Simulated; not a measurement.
Mg2Si (fluorite or antifluorite type, Fm-3m) under volume change, the unnamed program at the PBE level (PAW), scaled uniformly.

```csv
V (Å³/atom),E − E(relaxed) (meV/atom),P (GPa),gap on the k-mesh (eV)
19.554,34.3,6.16,0.10
20.198,[?],[?],[?]
20.843,3.4,1.75,0.18
21.487,0.0,-0.01,0.22
22.132,[?],[?],[?]
22.777,11.9,-2.81,0.28
23.421,25.5,-3.92,0.28
```

Problem. Complete the blanks.

Solution. 
- 20.198, E − E(relaxed) (meV/atom): 14.4
- 20.198, P (GPa): 3.79
- 20.198, gap on the k-mesh (eV): 0.14
- 22.132, E − E(relaxed) (meV/atom): 3.1
- 22.132, P (GPa): -1.51
- 22.132, gap on the k-mesh (eV): 0.25

Problem. What does a third-order Birch–Murnaghan fit give for V₀, B₀ and B′?

Solution. V₀ = 21.48 Å³/atom, B₀ = 54.1 GPa, B′ = 4.0.

The PBE relaxation kept the symmetry of its start.

Potentials: the later of the program's two PAW sets.
